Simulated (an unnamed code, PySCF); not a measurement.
## ClFPb (SMILES [F][Pb][Cl]): properties at several levels of theory

**Molecular properties.** Dipole moment: 4.79 D (B3LYP/def2-TZVPD, PySCF) [1]. Highest occupied level: -8.31 eV (B3LYP/def2-TZVPD, PySCF) [1]. Mean static polarisability: 55.7 bohr³ (B3LYP/def2-TZVPD, PySCF) [1]. Orbital gap: 4.98 eV (B3LYP/def2-TZVPD, PySCF) [1]. Atomisation energy De: 846.5 kJ/mol (CCSD(T)/CBS(def2-TZVPPD,def2-QZVPPD), the unnamed code) [2]. Vertical ionisation energy (to the doublet): 10.9 eV (RI-MP2/CBS(def2-TZVPPD,def2-QZVPPD)+[CCSD(T)-MP2]/def2-TZVPPD, the unnamed code) [2].

[1] gas phase, geometry r2SCAN-D4/def2-TZVP. [2] geometry B3LYP-D3(BJ)/def2-TZVP (unnamed code). Frozen core, no spin-orbit coupling.

Each value carries the errors of the level beside it; levels differ from row to row.
